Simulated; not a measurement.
Al₄C₃ (R-3m), relaxed and computed with several functionals (plane waves, PAW).

```csv
functional,a (Å),c (Å),V (Å³/atom),gap (eV),ΔH_f (eV/atom)
LDA,3.312,24.771,11.20,1.31,-0.14
r²SCAN,3.337,24.948,11.46,1.71,-0.22
PBE,3.355,25.122,11.66,1.33,-0.09
PBEsol,?,?,?,?,?
```

Question: What belongs in the gaps?

Answer: 
- PBEsol, a (Å): 3.338
- PBEsol, c (Å): 24.979
- PBEsol, V (Å³/atom): 11.48
- PBEsol, gap (eV): 1.25
- PBEsol, ΔH_f (eV/atom): -0.09

Standing as an ambient phase not checked: Al4C3, R-3m (Al on 6c, Al on 6c, C on 6c, C on 3a). All cells were relaxed under the symmetry of their starts (and spin orders); stability against distortions was not tested throughout.

Potentials: the later of the program's two PAW sets.

The program is a plane-wave DFT code.

Formation energies count from the lowest solids of the elements computed at the same level, not from gases.
